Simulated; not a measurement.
Input file for the program:

Input:
```yaml
crystal:
  lattice:
    - [4.1964148772, 0.0, 0.0]
    - [-2.0982074386, 3.6342018885, 0.0]
    - [0.0, 0.0, 6.872759]
  atoms:
    - { symbol: Hg, position: [0.6666666667, 0.3333333333, 0.0] }
    - { symbol: Hg, position: [0.3333333333, 0.6666666667, 0.5] }
    - { symbol: S, position: [0.6666666667, 0.3333333333, 0.6252] }
    - { symbol: S, position: [0.3333333333, 0.6666666667, 0.1252] }
kpoints:
  mp_grid: { grid: [7, 7, 4] }
basis: { xc_grid: 2 }
hamiltonian:
  xc: pbesol
  pseudopotentials: { kind: paw }
scf:
  occupations: { method: gaussian, width: 0.05 }
relax:
  f_tol: 0.02
  max_steps: 150
  cell: {}
output: { eigenvalues: true }
```

Output (shortened):

```
Pseudopotential: Hg, paw, valence charge 20
Pseudopotential: S, paw, valence charge 6
Functional definition: PBEsol
Crystal: 4 atoms, lattice volume = 104.814 Å³
Basis set: ecut = 420 eV, 1997 PW (Γ), exchange–correlation on 60×60×96 points (8 copies of the dense FFT grid, shifted against one another)
Bands: 32, of which v1, the nominal top of the filled ones, is band 26 counted from 1 (25 counted from 0)
Symmetry: 12 space group operations
Space group: P63mc (ITA 186), of the structure as read, at distance tolerance 4.7e-5 Å
k-points: 24 of 196 (time reversal used)
SCF iter   1: F=—  HF=-29106.532307 eV  |F-HF|=—  |Δ(HF+E_count)|=         —  Δρ=4.53e-3  dr2=3.50e-2  ethr=1.77e-3  ⟨swp⟩=6.2  Hψ=3121  notcnv=0
preconditioner: auto → Resta (q_TF=auto, 2.427 Å⁻¹)
SCF iter   2: F=—  HF=-29106.524369 eV  |F-HF|=—  |Δ(HF+E_count)|=   7.94e-3  Δρ=1.95e-3  dr2=6.48e-3  ethr=6.73e-5  ⟨swp⟩=2.4  Hψ=1250  notcnv=0  defer=7
SCF iter   3: F=—  HF=-29106.522824 eV  |F-HF|=—  |Δ(HF+E_count)|=   1.54e-3  Δρ=4.38e-4  dr2=2.42e-4  ethr=1.25e-5  ⟨swp⟩=2.0  Hψ=1127  notcnv=0  defer=7
SCF iter   4: F=—  HF=-29106.522947 eV  |F-HF|=—  |Δ(HF+E_count)|=   1.23e-4  Δρ=1.35e-4  dr2=3.58e-5  ethr=4.66e-7  ⟨swp⟩=2.8  Hψ=1298  notcnv=0  defer=7
SCF iter   5: F=—  HF=-29106.523012 eV  |F-HF|=—  |Δ(HF+E_count)|=   6.51e-5  Δρ=5.38e-5  dr2=3.23e-6  ethr=6.88e-8  ⟨swp⟩=2.0  Hψ=1148  notcnv=0  defer=7
SCF iter   6: F=—  HF=-29106.523020 eV  |F-HF|=—  |Δ(HF+E_count)|=   7.28e-6  Δρ=1.65e-5  dr2=4.25e-7  ethr=6.21e-9  ⟨swp⟩=2.0  Hψ=1160  notcnv=0  defer=7
SCF iter   7: F=-29106.523021 eV  HF=-29106.523021 eV  |F-HF|=7.59e-8  |Δ(HF+E_count)|=   7.88e-7  Δρ=3.90e-6  dr2=2.33e-8  ethr=1.92e-10  ⟨swp⟩=9.2  Hψ=3463  notcnv=0
SCF 1 converged in 7 iterations: F = -29106.523021 eV  dr2 = 2.33e-8
relax step   1: F+E_penalty+E_count = -29106.52302064 eV  Δ(F+E_penalty+E_count) = +0.000e0 eV  max|allowed force component| = 1.592e-2 eV/Å  Δτ_max = 0.0000 Å  P = -1.791 GPa  Ω = 104.814 Å³  (7 SCF iters, dr2 threshold 1.00e-7 eV, accepted)
Crystal: 4 atoms, lattice volume = 101.032 Å³
Basis set: ecut = 420 eV, 1973 PW (Γ), exchange–correlation on 60×60×96 points (8 copies of the dense FFT grid, shifted against one another)
iter 1 solved again at ethr=5.06e-6 eV; its pass at ethr=3.10e-3 eV (dr2=2.63e-3 eV) is discarded
SCF iter   1: F=—  HF=-29106.543467 eV  |F-HF|=—  |Δ(HF+E_count)|=         —  Δρ=1.42e-3  dr2=2.66e-3  ethr=5.06e-6  ⟨swp⟩=1.9  Hψ=3687  notcnv=0
preconditioner: auto → Resta (q_TF=auto, 2.442 Å⁻¹)
SCF iter   2: F=—  HF=-29106.542715 eV  |F-HF|=—  |Δ(HF+E_count)|=   7.52e-4  Δρ=4.98e-4  dr2=2.66e-4  ethr=5.06e-6  ⟨swp⟩=2.3  Hψ=1082  notcnv=0
SCF iter   3: F=—  HF=-29106.542699 eV  |F-HF|=—  |Δ(HF+E_count)|=   1.58e-5  Δρ=1.75e-4  dr2=2.66e-5  ethr=5.11e-7  ⟨swp⟩=2.5  Hψ=1134  notcnv=0
SCF iter   4: F=—  HF=-29106.542708 eV  |F-HF|=—  |Δ(HF+E_count)|=   9.24e-6  Δρ=3.08e-5  dr2=2.04e-6  ethr=5.11e-8  ⟨swp⟩=2.9  Hψ=1226  notcnv=0
SCF iter   5: F=-29106.542711 eV  HF=-29106.542710 eV  |F-HF|=3.18e-7  |Δ(HF+E_count)|=   2.28e-6  Δρ=1.36e-5  dr2=1.92e-7  ethr=7.69e-10  ⟨swp⟩=6.5  Hψ=3279  notcnv=0
SCF 2 converged in 5 iterations: F = -29106.542711 eV  dr2 = 1.92e-7
relax step   2: F+E_penalty+E_count = -29106.54271055 eV  Δ(F+E_penalty+E_count) = -1.969e-2 eV  max|allowed force component| = 1.186e-2 eV/Å  Δτ_max = 0.0030 Å  P = +0.262 GPa  Ω = 101.032 Å³  energy of the carried Pulay correction = +5.418e-4 eV  (5 SCF …
Crystal: 4 atoms, lattice volume = 101.496 Å³
iter 1 solved again at ethr=6.24e-8 eV; its pass at ethr=3.10e-3 eV (dr2=3.25e-5 eV) is discarded
SCF iter   1: F=—  HF=-29106.543033 eV  |F-HF|=—  |Δ(HF+E_count)|=         —  Δρ=1.93e-4  dr2=4.60e-5  ethr=6.24e-8  ⟨swp⟩=3.3  Hψ=3696  notcnv=0
preconditioner: auto → Resta (q_TF=auto, 2.441 Å⁻¹)
SCF iter   2: F=—  HF=-29106.543030 eV  |F-HF|=—  |Δ(HF+E_count)|=   2.75e-6  Δρ=7.29e-5  dr2=4.62e-6  ethr=6.24e-8  ⟨swp⟩=2.0  Hψ=1085  notcnv=0
SCF iter   3: F=—  HF=-29106.543029 eV  |F-HF|=—  |Δ(HF+E_count)|=   9.77e-7  Δρ=2.47e-5  dr2=3.96e-7  ethr=8.88e-9  ⟨swp⟩=2.8  Hψ=1174  notcnv=0
SCF iter   4: F=-29106.543029 eV  HF=-29106.543029 eV  |F-HF|=7.55e-9  |Δ(HF+E_count)|=   4.68e-8  Δρ=3.75e-6  dr2=2.25e-8  ethr=4.26e-10  ⟨swp⟩=5.0  Hψ=3013  notcnv=0
SCF 3 converged in 4 iterations: F = -29106.543029 eV  dr2 = 2.25e-8
relax step   3: F+E_penalty+E_count = -29106.54302915 eV  Δ(F+E_penalty+E_count) = -3.186e-4 eV  max|allowed force component| = 8.604e-3 eV/Å  Δτ_max = 0.0008 Å  P = -0.015 GPa  Ω = 101.496 Å³  energy of the carried Pulay correction = +4.742e-4 eV  (4 SCF …
Crystal: 4 atoms, lattice volume = 101.496 Å³
iter 1 solved again at ethr=1.69e-7 eV; its pass at ethr=3.10e-3 eV (dr2=8.80e-5 eV) is discarded
SCF iter   1: F=—  HF=-29106.542545 eV  |F-HF|=—  |Δ(HF+E_count)|=         —  Δρ=5.43e-5  dr2=5.22e-7  ethr=1.69e-7  ⟨swp⟩=3.0  Hψ=5113  notcnv=0
preconditioner: auto → Resta (q_TF=auto, 2.441 Å⁻¹)
SCF iter   2: F=—  HF=-29106.542547 eV  |F-HF|=—  |Δ(HF+E_count)|=   1.29e-6  Δρ=2.69e-5  dr2=1.27e-7  ethr=1.00e-9  ⟨swp⟩=2.8  Hψ=1547  notcnv=0
SCF iter   3: F=—  HF=-29106.542547 eV  |F-HF|=—  |Δ(HF+E_count)|=   1.01e-7  Δρ=4.48e-6  dr2=6.11e-9  ethr=2.44e-10  ⟨swp⟩=2.0  Hψ=1382  notcnv=0
SCF iter   4: F=—  HF=-29106.542547 eV  |F-HF|=—  |Δ(HF+E_count)|=   4.70e-9  Δρ=6.35e-7  dr2=6.61e-10  ethr=1.17e-11  ⟨swp⟩=3.0  Hψ=1447  notcnv=0
SCF iter   5: F=—  HF=-29106.542547 eV  |F-HF|=—  |Δ(HF+E_count)|=  7.64e-10  Δρ=1.98e-7  dr2=7.62e-11  ethr=1.27e-12  ⟨swp⟩=2.0  Hψ=1145  notcnv=0
SCF iter   6: F=-29106.542547 eV  HF=-29106.542547 eV  |F-HF|=0.00e0  |Δ(HF+E_count)|=  1.16e-10  Δρ=5.14e-8  dr2=3.47e-12  ethr=1.00e-12  ⟨swp⟩=4.4  Hψ=2375  notcnv=0
SCF 4 converged in 6 iterations: F = -29106.542547 eV  dr2 = 3.47e-12
relax step   4: F+E_penalty+E_count = -29106.54254680 eV  Δ(F+E_penalty+E_count) = +4.824e-4 eV  max|allowed force component| = 8.620e-3 eV/Å  Δτ_max = 0.0000 Å  P = -0.012 GPa  Ω = 101.496 Å³  stress off target by 2.28e-2 GPa  SCF on the basis re-selected at …
basis re-selected at this cell: Δ(F+E_penalty+E_count) = +4.824e-4 eV, ΔP = +0.002 GPa vs the last step
the relaxation is at rest under the 12 symmetry operations that the run kept from its start: a minimum is not shown …
SCF converged after 6 iterations
Free energy (F): -29106.542547 eV
Harris-Foulkes:  -29106.542547 eV  (|F-HF|=0.00e0)
Internal energy: -29106.542254 eV  (E = F + TS)
E sigma→0 (E₀):  -29106.542401 eV
Entropy (-TS):   -0.000292 eV (-0.073 meV/atom)
Fermi energy:    8.010914 eV
--- Per-component energies (eV) ---
  E_band       = -1001.554529
  E_kinetic    = 1417.570203
  E_local      = -6908.840368  (includes V_loc(G=0)·N_el)
  E_nonlocal   = 211.025644
  E_hartree    = 2934.076156
  E_xc         = -627.945092
  E_vxc        = -695.288242  (∫ρ·V_xc dr)
  E_paw        = -20768.619997  (= ΣΔE_a)
  E_vpaw       = -894.176053  (= ΣTr[D̂ρ^β])
  E_aug_tail   = 0.001822  (compensation charges beyond the density's cutoff)
  E_ewald      = -5364.591825
  E_core_change = 0.781201  (= ΣΔE_core)
  E_smearing   = -0.000292  (= −TS)
  E_closure    = 0.000000  (closes the sum)
  Σ components = -29106.542547   (vs F -29106.542547, Δ=0.00e0)
  [band-id]    e_kinetic+e_local+e_nonlocal+2·e_hartree+e_vxc+e_vpaw+e_augmentation_tail = -1001.554681   (vs E_band -1001.554529, Δ=-1.51e-4)
--- Forces (eV/Å), atoms counted from 1 ---
  atom   1  Hg     0.00000000     0.00000000     0.00861987
  atom   2  Hg     0.00000000     0.00000000     0.00861987
  atom   3  S      0.00000000     0.00000000    -0.00862005
  atom   4  S      0.00000000     0.00000000    -0.00862005
  max |Σ_I F_I| component: 3.62e-7 eV/Å
--- Stress (GPa, compression-positive) ---
       -0.022810       0.000000       0.000000
        0.000000      -0.022810       0.000000
        0.000000       0.000000       0.008332
  P = ⅓ Tr σ = -0.0124 GPa (-0.124 kbar)
--- Band table (eV; the first three rows and the last of 24) ---
  k-point 0: bands = ["-106.2360", "-106.2360", "-54.6532", "-54.6532", "-54.6531", "-54.6531", "-54.6513", "-54.6504", "-5.1917", "-4.6446", "0.9902", "0.9984", "0.9984", "1.1447", "1.1447", "1.7903", "1.7903", "1.9557", "1.9557", "2.2763", "2.5271", …
  k-point 1: bands = ["-106.2360", "-106.2360", "-54.6532", "-54.6532", "-54.6531", "-54.6531", "-54.6511", "-54.6505", "-5.1136", "-4.7260", "1.0027", "1.0139", "1.0139", "1.1170", "1.1170", "1.5463", "1.8197", "1.8197", "1.9371", "1.9371", "3.6422", …
  k-point 2: bands = ["-106.2360", "-106.2360", "-54.6532", "-54.6532", "-54.6532", "-54.6532", "-54.6508", "-54.6508", "-4.9216", "-4.9216", "1.0594", "1.0594", "1.0594", "1.0594", "1.1270", "1.1270", "1.8838", "1.8838", "1.8838", "1.8838", "5.0565", …
  k-point 23: bands = ["-106.2360", "-106.2360", "-54.6537", "-54.6537", "-54.6535", "-54.6535", "-54.6508", "-54.6508", "-4.5180", "-4.5180", "1.2446", "1.2446", "1.3485", "1.3485", "1.5940", "1.5940", "1.8525", "1.8525", "2.3561", "2.3561", "3.0993", …
--- Relaxed structure (3 steps of the walk, 3 accepted, 1 SCFs on fresh bases) ---
  F+E_penalty+E_count = -29106.54254680 eV   max|allowed force component| = 8.620e-3 eV/Å   (the final SCF, on the basis selected at the relaxed cell)
  cell:  # Å, volume = 101.4965 Å³
    - [4.156552979381176, 0.0, 0.0]
    - [-2.078276489690588, 3.5996804723199944, 0.0]
    - [0.0, 0.0, 6.783499439064835]
  atoms:
    - { symbol: Hg, position: [0.6666666666666667, 0.33333333333333337, 0.0005637422627609922] }
    - { symbol: Hg, position: [0.33333333333333337, 0.6666666666666667, 0.500563742262761] }
    - { symbol: S, position: [0.6666666666666667, 0.33333333333333337, 0.624636257737239] }
    - { symbol: S, position: [0.33333333333333337, 0.6666666666666667, 0.12463625773723899] }
```

Cost: roughly 30 core-seconds on shared cores.

Space group P6_3mc (wurtzite). A made-up cell: these elements were put on the sites of a structure type; the Crystallography Open Database copy checked does not list it. COD files the formula under space group No. 152, 154, 166, 216. Whether it is the stable phase at ambient conditions was not checked. The PBEsol (later HSE06) relaxation kept the symmetry of its start; whether a distortion lowers the energy is not shown. Scalar-relativistic: spin–orbit coupling is off unless named, which matters more the heavier the elements.

Potentials: the later of the program's two PAW sets.

The program is a plane-wave DFT code.
